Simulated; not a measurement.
Relaxed OsSi (space group P2_13):

```
OsSi
1.0
    9.44122     0.00000     0.00000
    4.72061     4.72061     0.00000
    0.00000     0.00000     4.72061
Si Os
8 8
Direct
  0.91369   0.33631   0.66369
  0.41369   0.33631   0.66369
  0.83631   0.66369   0.16369
  0.33631   0.66369   0.16369
  0.25000   0.16369   0.33631
  0.75000   0.16369   0.33631
  0.00000   0.83631   0.83631
  0.50000   0.83631   0.83631
  0.12474   0.62526   0.37474
  0.62474   0.62526   0.37474
  0.12526   0.37474   0.87474
  0.62526   0.37474   0.87474
  0.75000   0.87474   0.62526
  0.25000   0.87474   0.62526
  0.00000   0.12526   0.12526
  0.50000   0.12526   0.12526
```

The atoms are displaced by Q × the pattern below (from a DFPT mode at M = (0.5, 0.5, 0.0), largest move 1; Q in Å), at fixed cell. It is one choice among 2 degenerate patterns. (q is in reciprocal vectors of the primitive cell; the cell shown is doubled to hold the pattern.)

| atom | x | y | z |
|---|---|---|---|
| Si1 | 0.388 | 0.704 | 0.245 |
| Si2 | -0.388 | -0.704 | -0.245 |
| Si3 | 0.388 | 0.704 | -0.245 |
| Si4 | -0.388 | -0.704 | 0.245 |
| Si5 | 0.369 | 0.014 | 0.929 |
| Si6 | -0.369 | -0.014 | -0.929 |
| Si7 | -0.369 | -0.014 | 0.929 |
| Si8 | 0.369 | 0.014 | -0.929 |
| Os9 | 0.060 | -0.048 | -0.089 |
| Os10 | -0.060 | 0.048 | 0.089 |
| Os11 | -0.060 | 0.048 | -0.089 |
| Os12 | 0.060 | -0.048 | 0.089 |
| Os13 | -0.042 | 0.016 | 0.021 |
| Os14 | 0.042 | -0.016 | -0.021 |
| Os15 | -0.042 | 0.016 | -0.021 |
| Os16 | 0.042 | -0.016 | 0.021 |

Level of theory: LDA (plane waves to 420 eV, PAW, scalar-relativistic). k mesh 7×7×7 (Γ-centred), Fermi-Dirac smearing 0.05 eV. The energy includes the smearing's −TS. OsSi is run without spin polarisation. OsSi was relaxed with its symmetry unable to fall. Spin-orbit coupling is left out, though Os is heavy. ΔE is measured from the undisplaced structure.

```tsv
Q (Å)	ΔE (meV/cell)
-0.1000	516
-0.0833	358
-0.0667	229
-0.0500	withheld
-0.0333	57
-0.0167	14
0.0000	0
0.0167	14
0.0333	57
0.0500	withheld
0.0667	229
0.0833	358
0.1000	516
```

Problem. Fit an even polynomial form (powers 2, 4) to the given rows and predict ΔE at Q = -0.0500.

Solution. Least squares on the 11 given rows: ΔE = (51430)·Q² + (17680)·Q⁴, in meV/cell with Q in Å; root-mean-square residual 0.2 meV/cell. At -0.0500 the fit gives 129 meV/cell; the calculation gives 129 meV/cell, the same to the digits shown. The quadratic term alone would give 129 meV/cell.

(A displaced cell: forces are minus the slopes of the energy, force constants its curvatures, and phonons follow from these.)
